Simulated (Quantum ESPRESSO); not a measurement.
Electric field gradients in SiO2 (changed cell)

```yaml
crystal:
  lattice:
    - [4.97559, 0.00000, 0.00000]
    - [0.00000, 4.97559, 0.00000]
    - [0.00000, 0.00000, 6.90089]
  atoms:
    - { symbol: Si, position: [0.20243, 0.20243, 0.00000] }
    - { symbol: Si, position: [0.29757, 0.70243, 0.75000] }
    - { symbol: Si, position: [0.79757, 0.79757, 0.50000] }
    - { symbol: Si, position: [0.70243, 0.29757, 0.25000] }
    - { symbol: O, position: [0.61039, 0.73824, 0.68204] }
    - { symbol: O, position: [0.76176, 0.11039, 0.43204] }
    - { symbol: O, position: [0.38961, 0.26176, 0.18204] }
    - { symbol: O, position: [0.23824, 0.88961, 0.93204] }
    - { symbol: O, position: [0.11039, 0.76176, 0.56796] }
    - { symbol: O, position: [0.26176, 0.38961, 0.81796] }
    - { symbol: O, position: [0.88961, 0.23824, 0.06796] }
    - { symbol: O, position: [0.73824, 0.61039, 0.31796] }
```
The cell was made here from a computed Materials Project entry: Si1 and its equivalents moved by 0.04 Å along (0.71, 0.71, 0.00), space group kept. The parent is SiO2 in P4₃2₁2. Stability against distortions was not tested.

Computed: field gradients by the PAW reconstruction of the field gradient on a scalar-relativistic PBE ground state (a modified build of Quantum ESPRESSO, JTH datasets), 22.5 Ha, k-mesh 5×5×4 through Γ.

```tsv
site	site symmetry	Vzz (10²¹ V/m²)	η_Q	∣C_Q∣ (MHz)
Si (atoms 1, 2, 3, 4)	2	-1.16	0.93	–
O (atoms 5, 6, 7, 8, 9, 10, …)	1	8.85	0.20	5.48 (¹⁷O)
```

Quadrupole moments taken as inputs (sizes, barn, from the tables of PySCF and pymatgen): ¹⁷O 0.0256.

Convention: |Vzz| is the largest principal value, η_Q = (Vxx − Vyy)/Vzz, |C_Q| = |eQVzz/h|. Cores are frozen. Against all-electron runs on small test molecules, this scheme's |Vzz| missed by −6 % on Si, −2 to +6 % on O. Where η passes 0.9 the sign of Vzz means little.
